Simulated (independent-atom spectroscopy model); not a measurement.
# X-ray reflectivity of Ni / Si

Calculated: specular X-ray reflectivity by Parratt recursion with Névot-Croce roughness and Henke factors; no beam divergence or background; θ is the grazing angle of incidence, not 2θ. Photon energy 8047.8 eV; layers from the top.

```csv
layer,density (g/cm³),thickness (nm),roughness of its top (nm)
Ni,8.49,2.57,0.86
Si,2.33,substrate,0.28
```

```
θ (°)  log₁₀ R
  0.1    -0.01
 0.15    -0.01
  0.2    -0.03
 0.25    -0.41
  0.3    -0.69
 0.35    -0.89
  0.4    -1.06
 0.45    -1.22
  0.5    -1.36
 0.55    -1.49
  0.6    -1.62
 0.65    -1.75
  0.7    -1.88
 0.75    -2.00
  0.8    -2.13
 0.85    -2.26
  0.9    -2.39
 0.95    -2.52
    1    -2.66
 1.05    -2.80
  1.1    -2.94
 1.15    -3.09
  1.2    -3.24
 1.25    -3.39
  1.3    -3.55
 1.35    -3.70
  1.4    -3.85
 1.45    -4.00
  1.5    -4.13
 1.55    -4.25
  1.6    -4.35
 1.65    -4.42
  1.7    -4.48
 1.75    -4.53
  1.8    -4.56
 1.85    -4.59
  1.9    -4.63
 1.95    -4.66
    2    -4.69
 2.05    -4.73
  2.1    -4.77
 2.15    -4.81
  2.2    -4.86
 2.25    -4.91
  2.3    -4.96
 2.35    -5.01
  2.4    -5.06
 2.45    -5.11
  2.5    -5.17
 2.55    -5.22
  2.6    -5.28
 2.65    -5.33
  2.7    -5.38
 2.75    -5.44
  2.8    -5.49
 2.85    -5.54
  2.9    -5.59
 2.95    -5.64
    3    -5.70
 3.05    -5.75
```

The reflectivity stays below one half from 0.25° on. Away from its ends the grid shows no minima deeper than 0.02 in log₁₀ R, and log₁₀ R is -5.7 at 3.05°.
